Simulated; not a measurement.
What DFT gives for Yb5Ge3

```
Ge Yb
1.0
     4.17369    7.22904    0.00000
    -4.17369    7.22904    0.00000
     0.00000    0.00000    6.42350
Ge Yb
6 10
Direct
  0.60730 0.39270 0.25000
  0.60730 0.00000 0.75000
  0.00000 0.60730 0.25000
  0.39270 0.60730 0.75000
  0.39270 0.00000 0.25000
  0.00000 0.39270 0.75000
  0.33330 0.33340 0.00000
  0.66660 0.66670 0.50000
  0.66670 0.66660 0.00000
  0.33340 0.33330 0.50000
  0.25200 0.74800 0.25000
  0.25200 0.00000 0.75000
  0.00000 0.25200 0.25000
  0.74800 0.25200 0.75000
  0.74800 0.00000 0.25000
  0.00000 0.74800 0.75000
```

Level: PBE, no spin polarisation; 420 eV; 4×4×4 Γ-centred mesh; fermi-dirac occupations (width 0.1 eV); the program, fixed geometry.

(1) Where is the largest force?

(2) What do density and ELF say about some of the short contacts?

(3) Is there a gap?

(4) Is the cell too large or too small?

Origin: a database entry at a rescaled volume. Caveats: no spin polarisation, so a magnetic state may lie lower; f levels without a U or exact exchange are poorly placed.

Results:

(1) The largest is on Yb12 (and as large on other atoms): 0.18 eV/Å, components (0.09, 0.15, 0.00). It makes 99° with the line to a nearest neighbour, Ge4 at 2.88 Å.

(2) Ge–Yb at 2.88 Å: least valence density 0.23 e/Å³ and ELF 0.18 there. Yb–Yb at 3.21 Å: least valence density 0.11 e/Å³ and ELF 0.07 there. These are pseudo-fields; inside the PAW spheres they differ from the all-electron ones.

(3) It is a metal on this mesh, though the bands barely overlap, with about 23 states/eV a cell as the mean within 0.25 eV of the Fermi level, mostly Yb f (50 %), Yb d (25 %) and Ge p (22 %).

(4) The pressure is 4.2 GPa (compression positive), so with the atoms held at these fractions the cell would first expand. The principal stresses 3.0, 4.8, 4.8 GPa differ, so its shape would change too.

Cost: the run behind this (16 atoms in its input) took 6.4 min of wall time on one thread of Arm Neoverse V1, with a peak memory of 1.5 GiB. Command: `dft run input.yaml --threads 1 --pin off --max-ram 2560MiB --backend cpu --events-out ev --progress --plain --runs-dir out`. The host was shared, so the time is rough. The program was a development build.
